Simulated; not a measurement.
**Calculated with an electronic-structure code: Cs₃AlP₆, settings compared**

The command:

```bash
dft run input.yaml --threads 1 --pin off --max-ram 2560MiB --backend cpu --events-out ev --progress --plain --runs-dir out
```

The input file (plane waves):

```yaml
crystal:
  lattice:
    - [0.0, 4.986035, 4.986035]
    - [4.986035, 0.0, 4.986035]
    - [4.986035, 4.986035, 0.0]
  atoms:
    - { symbol: Cs, position: [0.75, 0.75, 0.75] }
    - { symbol: Cs, position: [0.25, 0.25, 0.25] }
    - { symbol: Cs, position: [0.0, 0.0, 0.0] }
    - { symbol: Al, position: [0.5, 0.5, 0.5] }
    - { symbol: P, position: [0.3067, 0.6933, 0.6933] }
    - { symbol: P, position: [0.6933, 0.3067, 0.6933] }
    - { symbol: P, position: [0.6933, 0.3067, 0.3067] }
    - { symbol: P, position: [0.3067, 0.6933, 0.3067] }
    - { symbol: P, position: [0.6933, 0.6933, 0.3067] }
    - { symbol: P, position: [0.3067, 0.3067, 0.6933] }
  symmetry: { tolerance: 0.0003 }
kpoints:
  mp_grid: { grid: [3, 3, 3], shift: [0, 0, 0] }
magnetization:
  spin_polarized: false
scf:
  occupations: { method: fermi_dirac, width: 0.0379 }
hamiltonian:
  pseudopotentials: { kind: paw }
  xc: pbe
basis:
  ecutwfc: 420
output:
  forces: true
  stress: true
  eigenvalues: true
```

Origin of the cell: a known structure type with other elements, at an estimated volume, so it need not be a known compound.

Output of this run (shortened):

```
SCF iter   1: F=—  HF=-22069.961262 eV  Δρ=1.03e-2  dr2=5.20e-1
SCF iter   2: F=—  HF=-22069.845120 eV  Δρ=4.10e-3  dr2=9.90e-2  defer=2
SCF iter   3: F=—  HF=-22069.819816 eV  Δρ=8.19e-4  dr2=5.82e-3  defer=4
SCF iter   4: F=—  HF=-22069.817933 eV  Δρ=2.44e-4  dr2=5.12e-4
SCF iter   5: F=—  HF=-22069.817802 eV  Δρ=6.78e-5  dr2=1.37e-5
SCF iter   6: F=—  HF=-22069.817758 eV  Δρ=1.09e-5  dr2=3.36e-7
SCF iter   7: F=-22069.817758 eV  HF=-22069.817758 eV  Δρ=2.05e-6  dr2=8.08e-9
SCF 1 converged in 7 iterations: F = -22069.817758 eV  dr2 = 8.08e-9
SCF converged after 7 iterations
Free energy (F): -22069.817758 eV
Harris-Foulkes:  -22069.817758 eV  (|F-HF|=9.29e-9)
Internal energy: -22069.782193 eV  (E = F + TS)
E sigma→0 (E₀):  -22069.799976 eV
Entropy (-TS):   -0.035566 eV (-3.557 meV/atom)
Fermi energy:    7.245729 eV
--- Per-component energies (eV) ---
  E_band       = -27.313803
  E_kinetic    = 906.376368
  E_local      = -1030.996470  (includes V_loc(G=0)·N_el)
  E_nonlocal   = 319.108422
  E_hartree    = 339.406081
  E_xc         = -941.350390
  E_vxc        = -785.482153  (∫ρ·V_xc dr)
  E_paw        = -19088.582759  (= ΣΔE_a)
  E_vpaw       = -115.131584  (= ΣTr[D̂ρ^β])
  E_aug_tail   = 0.000010  (compensation charges beyond the density's cutoff)
  E_ewald      = -2573.743456
  E_smearing   = -0.035566  (= −TS)
  Σ components = -22069.817758   (vs F -22069.817758, Δ=0.00e0)
--- Forces (eV/Å), atoms counted from 1 ---
  atom   1  Cs    -0.000000     0.000000     0.000000
  atom   2  Cs    -0.000000     0.000000     0.000000
  atom   3  Cs    -0.000000     0.000000     0.000000
[… 2 lines left out …]
  atom   6  P      0.000000     7.097590    -0.000000
  atom   7  P     -7.097590     0.000000     0.000000
  atom   8  P     -0.000000    -7.097590    -0.000000
  atom   9  P      0.000000     0.000000     7.097590
  atom  10  P     -0.000000     0.000000    -7.097590
  max |Σ_I F_I| component: 8.79e-17 eV/Å
--- Stress (GPa, compression-positive) ---
       24.650810      -0.000000       0.000000
       -0.000000      24.650810       0.000000
        0.000000      -0.000000      24.650810
  P = ⅓ Tr σ = 24.6508 GPa (246.508 kbar)
```

The same input was run again with these changes:

1. `basis.ecutwfc` 420 → "14.7 Ry"; `scf.n_extra_bands` default → 16
2. `hamiltonian.dispersion` default → d4
3. `scf.eigensolver.kind` default → davidson; `hamiltonian.xc` pbe → pbesol
4. `total_charge` default → 0.5; `scf.max_iter` default → 75

```
 run        end  SCF iterations  P (GPa)  max force component (eV/Å)  moment (μB)  ΔE(σ→0) (meV/atom)
base  converged               7    24.65                       7.098            –                   0
   1  converged               7    25.59                       7.403            –              506.80
   2  converged               7    23.07                       7.115            –                   –
   3  converged               8    22.00                       6.980            –                   –
   4  converged               8        –                       6.953            –                   –
```

Energies are compared only where functional, datasets, charge and starting cell are the same.


Caveats of the base run: the given cell is far from equilibrium, with atoms too close or a volume far off; the k mesh is coarse if the cell is a metal.

Run 1: the cutoff lies below the datasets' advice.
Run 4: charged cell with a uniform background, whose pressure depends on convention.

The base run ran for 4.2 s on 1 thread of Arm Neoverse V1, on a shared host, peak memory 0.46 GiB, from the program's own first density.
